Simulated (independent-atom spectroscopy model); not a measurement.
## X-ray reflectivity of Si₃N₄ / Al₂O₃

Model calculation of the specular X-ray reflectivity by Parratt recursion with Névot-Croce roughness and Henke factors; no beam divergence or background; θ is the grazing angle of incidence, not 2θ. Photon energy 10000 eV; layers from the top.

| layer | density (g/cm³) | thickness (nm) | roughness of its top (nm) |
| --- | --- | --- | --- |
| Si₃N₄ | 2.87 | 4.41 | 0.19 |
| Al₂O₃ | 3.95 | substrate | 0.89 |

```csv
θ (°),log₁₀ R
0.1,0.00
0.15,-0.01
0.2,-0.01
0.25,-0.85
0.3,-1.66
0.35,-2.22
0.4,-2.65
0.45,-2.90
0.5,-3.02
0.55,-3.08
0.6,-3.13
0.65,-3.19
0.7,-3.28
0.75,-3.37
0.8,-3.49
0.85,-3.61
0.9,-3.74
0.95,-3.88
1,-4.02
1.05,-4.15
1.1,-4.27
1.15,-4.37
1.2,-4.45
1.25,-4.52
1.3,-4.58
1.35,-4.63
1.4,-4.69
1.45,-4.75
1.5,-4.81
1.55,-4.87
1.6,-4.93
1.65,-5.00
1.7,-5.06
1.75,-5.12
1.8,-5.19
1.85,-5.24
1.9,-5.30
1.95,-5.36
2,-5.41
2.05,-5.46
2.1,-5.51
2.15,-5.57
2.2,-5.62
2.25,-5.67
2.3,-5.71
2.35,-5.76
2.4,-5.81
2.45,-5.86
2.5,-5.91
2.55,-5.95
2.6,-6.00
2.65,-6.05
2.7,-6.09
2.75,-6.14
2.8,-6.18
2.85,-6.23
2.9,-6.27
2.95,-6.32
3,-6.36
3.05,-6.40
```

The reflectivity stays below one half from 0.25° on. Away from its ends the grid shows no minima deeper than 0.02 in log₁₀ R, and log₁₀ R is -6.4 at 3.05°.
